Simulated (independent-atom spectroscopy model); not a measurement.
## X-ray fluorescence of CaZn₂P₂O₈

Material: CaZn₂P₂O₈, density 3.469 g/cm³ (from a DFT-relaxed cell). Simulated primary fluorescence of a thick homogeneous sample (Sherman equation, xraylib cascade cross sections); no secondary enhancement or detector response. Only a fixed set of main lines is modelled (Kα, Kβ; from Sc Lℓ, Lη, Lα, Lβ1-4,6,15, Lγ1-3; from Gd Mα and Mβ, which are rough), and Siegbahn partners within 80 eV are merged at their weighted mean. Lines under 1 keV or 0.3 % are left out.

Conditions: 12 keV photons, incidence 60°, take-off 40° from the surface.

```csv
energy (keV),assignment,relative intensity,depth (μm)
3.690,"Ca Kα1,2",1.0,4.7
8.631,"Zn Kα1,2",100.0,20
9.572,"Zn Kβ1,3",15.6,22
```

The depth is the 1/e sampling depth of each line in this geometry.

Q: How do the shares of the listed intensity compare with the atomic fractions?

A: Zn: 99.1 % of the intensity, 15.4 % of the atoms; Ca: 0.9 % of the intensity, 7.7 % of the atoms. Excitation, fluorescence yield and absorption in the matrix differ from line to line. No peak is listed for P, O (not excited, outside the range or under the cut).
